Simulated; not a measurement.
ZrP4Si2:
```xyz
7
Lattice="3.6120 0.0000 0.0000 -1.8060 3.1281 0.0000 0.0000 0.0000 45.0000" Properties=species:S:1:pos:R:3 pbc="T T F"
P      0.0000     2.0854    17.7428
Si     1.8060     1.0427    18.7069
P      1.8060     1.0427    20.9285
Zr     0.0000     0.0000    22.5000
P      0.0000     2.0854    24.0715
Si     0.0000     2.0854    26.2931
P      1.8060     1.0427    27.2572
```
The layer is periodic in x and y and isolated along z.

Relaxed with PBE. Special points in fractions of this cell's reciprocal vectors: Γ (0.000, 0.000, 0.000); M (0.500, 0.000, 0.000); K (0.333, 0.333, 0.000).

**Question.** List the band energies nearest the Fermi level at these points for PBE (plane waves, PAW).

**Answer.** In eV from the Fermi level; about four levels below and three above (degenerate sets whole), none deeper than 8.9 eV; points with the same levels are listed once.

| k | below | above |
|---|---|---|
| Γ | -1.70 -1.70 -1.54 -1.54 -1.43 | 0.39 0.78 0.78 |
| M | -1.83 -1.23 -0.38 -0.26 | 0.99 1.16 1.98 |
| K | -3.12 -1.81 -1.68 -1.68 | 1.67 1.67 2.30 |

Space group P-3m1 (MA2Z4 (octahedral core, outer Z over the far inner Z)-type). The layer was typed in or built on a layer type; whether it exists free-standing was not checked. The cell was relaxed with PBE under the symmetry of its start; its stability against distortions is not shown here. No spin polarisation was allowed. Spin–orbit coupling is left out wherever it is not named.

Potentials: the later of the program's two PAW sets.
